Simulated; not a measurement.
MnO₂ in space group Pnma (No. 62; Mn on 4c, O on 4c, O on 4c) at seven volumes, r²SCAN in a plane-wave PAW code, shape and atoms relaxed at each. One row is withheld.

```
V (Å³/atom)  P (GPa)  gap on the k-mesh (eV)
-----------  -------  ----------------------
8.982          14.52                    1.38
9.279           8.84                    1.41
9.575           4.11                    1.42
9.871           0.00                    1.42
10.167         -3.85                    1.40
10.463         -7.18                    1.38
10.759             ?                       ?
```

**Question.** Fit the shown pressures and predict the withheld one.

**Answer.** P = (3/2)B₀(x^(7/2) − x^(5/2))[1 + (3/4)(B′ − 4)(x − 1)] with x = (V₀/V)^(2/3). Least squares on the six rows gives V₀ = 9.862 Å³/atom, B₀ = 133 GPa, B′ = 3.25. At V = 10.759, x = 0.9436 and P = -10.04 GPa. The run itself gave -10.14 GPa.

**Question.** Do the same for the gap.

**Answer.** A parabola in y = ln(V/V₀) gives E_g = 1.42 + (-0.3)y + (-7)y² eV; at y = 0.0871 that is 1.34 eV. The run gave 1.35 eV.

The workflow started from a Materials Project entry (that database holds measured and hypothetical structures alike); the Crystallography Open Database files this formula in space group No. 62, but the cells were not matched. It is not the phase usual at ambient conditions (space group No. 136). The cell was relaxed with r²SCAN under the symmetry of its start, as lowered by the spin order; its stability against distortions is not shown here. The final state is antiferromagnetic, chosen from 4 collinear starts compared on coarse meshes (ties went to the first, and starts can fall back to one state), not a proven ground state. Other orbital occupations within this spin state were not tried. No Hubbard U is applied.

Potentials: the later of the program's two PAW sets.
